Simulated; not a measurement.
Ta$_{2}$NO$_{2}$:
```yaml
crystal:
  lattice:
    - [3.11778, 0.00000, 0.00000]
    - [-1.55889, 2.70007, 0.00000]
    - [0.00000, 0.00000, 35.00000]
  atoms:
    - { symbol: O, position: [0.33333, 0.66667, 0.43573] }
    - { symbol: Ta, position: [0.66667, 0.33333, 0.46622] }
    - { symbol: N, position: [0.00000, 0.00000, 0.50000] }
    - { symbol: Ta, position: [0.33333, 0.66667, 0.53378] }
    - { symbol: O, position: [0.66667, 0.33333, 0.56427] }
```
Free-standing layer in the xy plane with vacuum along z and no interaction between images.

Relaxed with r²SCAN+D4. Special points in fractions of this cell's reciprocal vectors: Γ (0.000, 0.000, 0.000); M (0.500, 0.000, 0.000); K (0.333, 0.333, 0.000).

Problem. List the band energies nearest the Fermi level at these points for r²SCAN+D4 with spin–orbit coupling in a plane-wave PAW code.

Solution. In eV from the Fermi level; about four levels below and three above (degenerate sets whole), none deeper than 8.9 eV; points with the same levels are listed once.

```csv
k,below,above
Γ,-1.32 -1.32 -0.35 -0.35,1.48 1.48 1.49 1.49
M,-4.54 -4.54 -2.38 -2.38,1.29 1.29 1.77 1.77
K,-5.24 -5.24 -5.23 -5.23,0.01 0.01 0.13 0.13
```

Space group P-3m1 (M2XT2 MXene (fcc sites)-type). The layer was typed in or built on a layer type; whether it exists free-standing was not checked. Symmetry was held in the r²SCAN+D4 relaxation; its stability against distortions is not shown here. The workflow began spin-polarised and lost its moments.

Potentials: the later of the program's two PAW sets.
